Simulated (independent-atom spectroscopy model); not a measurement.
Simulated: angle-resolved photoelectron peak ratio of a uniform film on a substrate, with effective attenuation lengths from TPP-2M inelastic mean free paths (nominal band gaps) corrected for elastic scattering by the single-scattering albedo, Dirac-Hartree-Slater cross sections, magic-angle geometry in the dipole approximation. Angles are from the surface normal. Film ZrN (6.83 g/cm³) on GaN (6.15 g/cm³), photon energy 1486.7 eV, peaks Zr 3p3/2 (film) and Ga 2p3/2 (substrate).

Attenuation lengths: 1.67 nm for the film peak in the film, 0.680 nm for the substrate peak in the film and 0.707 nm in the substrate.

Question: The model is R = R∞·[1 − exp(−d/(L_f cos θ))]/exp(−d/(L_s cos θ)), with L_f and L_s the lengths of the film and substrate peaks in the film, and R∞ = 0.5046 the ratio of the two bulk signals. How thick is the film?

| emission angle (°) | film/substrate ratio |
| --- | --- |
| 0 | 1.51 |
| 10 | 1.57 |
| 20 | 1.76 |
| 30 | 2.18 |
| 40 | 3.07 |
| 45 | 3.90 |
| 50 | 5.29 |
| 55 | 7.81 |

Answer: d = 1.2 nm. At normal emission 1 − exp(−d/L_f) = 0.512 and exp(−d/L_s) = 0.171, which gives R ≈ 1.51.
